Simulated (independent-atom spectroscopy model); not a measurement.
Calculated thin-foil intensities (RBEB ionisation, xraylib yields and rates) for an ideal detector. Only a fixed set of main lines is modelled (Kα, Kβ; from Sc Lℓ, Lη, Lα, Lβ1-4,6,15, Lγ1-3; from Gd Mα and Mβ, which are rough), and Siegbahn partners within 80 eV are merged at their weighted mean. Lines under 0.5 % are left out. Conditions: 100 keV beam, spectrum up to 20 keV.

Q: Every element of the compound shows at least one peak. Which elements are present, and in what ratio?

```
energy (keV)  relative intensity
       0.525               100.0
       1.041                16.9
       2.253                 1.9
       2.382                0.55
       2.558                49.5
       2.683                17.9
       2.755                 4.1
       2.836                 2.7
       2.965                 1.0
       3.181                0.68
       3.313                67.6
       3.590                 7.8
      19.150                 5.1
      19.279                 9.6
```

In this model the signal per atom, relative to the largest, is 0.505 for the peak at 0.525, 0.685 for the peak at 1.041, 1.00 for the peak at 2.558, 0.911 for the peak at 3.313.

A: K₃NaRu₂O₈. Assignments: 0.525 O Kα1,2, 1.041 Na Kα1,2, 2.253 Ru Lℓ, 2.382 Ru Lη, 2.558 Ru Lα1,2, 2.683 Ru Lβ1, 2.755 Ru Lβ3,4, 2.836 Ru Lβ2,15, 2.965 Ru Lγ1, 3.181 Ru Lγ2,3, 3.313 K Kα1,2, 3.590 K Kβ1,3, 19.150 Ru Kα2, 19.279 Ru Kα1. Intensity over signal per atom gives O 100.0/0.505 ≈ 200, Na 16.9/0.685 ≈ 25, Ru 49.5/1.00 ≈ 49, K 67.6/0.911 ≈ 74, in the ratio 8 : 1 : 2 : 3.
